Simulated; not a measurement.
**CsNbS₂O₉: Field gradients at the nuclei**

The cell is a structure deposited in the COD, ions relaxed with PBE at fixed cell.

Space group Pnma (No. 62); a = 17.5500, b = 5.1700, c = 8.8200 Å.

| site | Wyckoff | site symmetry | x | y | z |
| --- | --- | --- | --- | --- | --- |
| Cs | 4c | .m. | 0.5689 | 0.2500 | 0.3522 |
| Nb | 4c | .m. | 0.8133 | 0.2500 | 0.4445 |
| S9 | 4c | .m. | 0.9337 | 0.7500 | 0.3756 |
| S13 | 4c | .m. | 0.8018 | 0.2500 | 0.0468 |
| O17 | 4c | .m. | 0.9636 | 0.7500 | 0.5279 |
| O21 | 4c | .m. | 0.7644 | 0.2500 | 0.1959 |
| O25 | 4c | .m. | 0.6558 | 0.7500 | 0.1280 |
| O29 | 4c | .m. | 0.8845 | 0.2500 | 0.0461 |
| O33 | 4c | .m. | 0.9871 | 0.7500 | 0.2501 |
| O37 | 8d | 1 | 0.7262 | 0.9834 | 0.4577 |
| O45 | 8d | 1 | 0.8790 | 0.9793 | 0.3525 |

One atom of each set is listed.

Level of theory: DFT, r2SCAN, plane waves and PAW, scalar-relativistic, 500 eV cutoff, Γ-centred 2×4×3 k-points, Fermi–Dirac smearing 0.02 eV.

Conventions: |V_zz| ≥ |V_yy| ≥ |V_xx|, η = (V_xx − V_yy)/V_zz, C_Q = eQV_zz/h.

¹³³Cs: I = 7/2, Q = -3.430 mb; 93Nb: I = 9/2, Q = -320.0 mb; ³³S: I = 3/2, Q = -69.40 mb; O-17: I = 5/2, Q = -25.58 mb. Q values from Pyykkö, Mol. Phys. 116, 1328 (2018).

```tsv
site	atoms	first shell	V_xx, V_yy, V_zz (10²¹ V/m²)	η	C_Q (MHz)
Cs	4	12 O at 2.92–3.70 Å; also 2 O at 4.04 Å	-3.58, -3.66, 7.24	0.01	-0.600
Nb	4	5 O at 1.71–2.06 Å; also 1 O at 2.35 Å	1.32, 3.17, -4.50	0.41	34.8
S9	4	4 O at 1.44–1.54 Å	1.45, 4.73, -6.18	0.53	10.4
S13	4	4 O at 1.45–1.52 Å	0.86, 3.21, -4.07	0.58	6.83
O17	4	1 S at 1.44 Å; also 1 Cs at 2.92 Å	-6.38, -6.68, 13.05	0.02	-8.07
O21	4	1 S at 1.47 Å; also 1 Nb at 2.35 Å	-6.19, -7.67, 13.86	0.11	-8.57
O25	4	1 Nb at 1.71 Å	2.77, 2.93, -5.70	0.03	3.53
O29	4	1 S at 1.45 Å; also 2 Cs at 3.21 Å	-6.39, -7.05, 13.44	0.05	-8.31
O33	4	1 S at 1.45 Å; also 2 Cs at 3.09 Å	-5.81, -7.60, 13.41	0.13	-8.29
O37	8	1 S at 1.52 Å, 1 Nb at 2.06 Å, angle 143°; also 1 Cs at 3.22 Å	-6.70, -8.08, 14.79	0.09	-9.15
O45	8	1 S at 1.54 Å, 1 Nb at 1.99 Å, angle 148°	-6.29, -8.26, 14.55	0.14	-9.00
```

At O17, O21, O29 and O33 V_zz points along its bond to S (within 3°) in each case. At O37 and O45 V_zz points along the shorter of its two bonds, to S (within 5°) in each case. At Nb V_zz points along its shortest bond, to O (within 7°).

The largest force is 0.9 eV/Å, so the atoms aren't at the calculated equilibrium and relaxing them would move these values. Without spin–orbit coupling (the program notes it for Cs and Nb) the gradients can shift by some per cent, and by up to a factor of two, as the program warns. The database positions were far from equilibrium, so the relaxed structure may not be the compound's real one.

Hardware: 4 threads of Arm Neoverse V2 (aarch64; 8 cores open to the job, memory cap 8.0 GiB, no GPU), a shared host with a load of 0.7 a core. Wall time 2.1 min, CPU time 8.3 min, peak memory 6.8 GiB.
